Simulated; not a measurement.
Al2O3 in space group R-3 (No. 148; Al on 3a, Al on 3b, Al on 6c, O on 18f) under volume change, r²SCAN (plane waves, PAW), shape and atoms relaxed at each volume.

```
V (Å³/atom)  E − E(relaxed) (meV/atom)  P (GPa)  gap on the k-mesh (eV)
-----------  -------------------------  -------  ----------------------
8.120                             54.8    23.68                    7.84
8.388                             23.0    14.54                    7.53
8.655                              5.5     6.71                    7.22
8.923                              0.0     0.00                    6.90
9.191                              4.9    -5.75                    6.58
9.458                             18.8   -10.67                    6.26
9.726                             40.2   -14.88                    5.97
```

Problem. What does a third-order Birch–Murnaghan fit give for V₀, B₀ and B′?

Solution. V₀ = 8.92 Å³/atom, B₀ = 206 GPa, B′ = 4.1.

Problem. How does the gap respond to pressure near equilibrium?

Solution. dE_g/d ln V ≈ -10.5 eV, so dE_g/dP = −(dE_g/d ln V)/B₀ ≈ 51 meV/GPa (for the gap sampled on this mesh).

The workflow started from a Materials Project entry (that database holds measured and hypothetical structures alike); the Crystallography Open Database copy checked does not list it. It is not the phase usual at ambient conditions (space group No. 167). The r²SCAN relaxation kept the symmetry of its start; whether a distortion lowers the energy is not shown.

Potentials: the later of the program's two PAW sets.
